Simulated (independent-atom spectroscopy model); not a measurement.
Line intensities are computed for a thin foil, without absorption or detector efficiency. Only a fixed set of main lines is modelled (Kα, Kβ; from Sc Lℓ, Lη, Lα, Lβ1-4,6,15, Lγ1-3; from Gd Mα and Mβ, which are rough), and Siegbahn partners within 80 eV are merged at their weighted mean. Lines under 0.5 % are left out. Conditions: 300 keV beam, spectrum up to 40 keV.

Task: Which composition gives this spectrum?

```
energy (keV)  relative intensity
       0.525                90.9
       1.582                 1.3
       1.773               100.0
       1.806                31.5
       1.834                31.6
       1.872                13.5
       1.943                 1.9
       5.177                 1.2
       5.843                29.8
       6.438                 2.0
       6.457                13.3
       6.571                 2.9
       6.844                 5.0
       7.387                 2.9
       7.484                 2.3
       7.784                 1.2
       8.391                62.0
       8.724                0.75
       9.525                 4.2
       9.612                0.69
       9.672                28.0
       9.819                 5.3
       9.960                11.0
      11.285                 5.2
      11.646                 2.4
      14.142                20.0
      15.832                 3.2
```

In this model the signal per atom, relative to the largest, is 0.303 for the peak at 0.525, 0.629 for the peak at 1.806, 1.00 for the peak at 1.773, 0.597 for the peak at 5.843.

A. Sr₂EuWO₆
B. Sr₂Eu₂W₂O₇
C. SrEuW₄O₁₂
D. SrEuW₂O₆

Result: D. Assignments: 0.525 O Kα1,2, 1.582 Sr Lℓ, 1.773 W Mα1,2, 1.806 Sr Lα1,2, 1.834 W Mβ, 1.872 Sr Lβ1, 1.943 Sr Lβ3,4, 5.177 Eu Lℓ, 5.843 Eu Lα1,2, 6.438 Eu Lβ4, 6.457 Eu Lβ1, 6.571 Eu Lβ3, 6.844 Eu Lβ2,15, 7.387 W Lℓ, 7.484 Eu Lγ1, 7.784 Eu Lγ2,3, 8.391 W Lα1,2, 8.724 W Lη, 9.525 W Lβ4, 9.612 W Lβ6, 9.672 W Lβ1, 9.819 W Lβ3, 9.960 W Lβ2,15, 11.285 W Lγ1, 11.646 W Lγ2,3, 14.142 Sr Kα1,2, 15.832 Sr Kβ1,3. Intensity over signal per atom gives O 90.9/0.303 ≈ 300, Sr 31.5/0.629 ≈ 50, W 100.0/1.00 ≈ 100, Eu 29.8/0.597 ≈ 50, in the ratio 6 : 1 : 2 : 1.
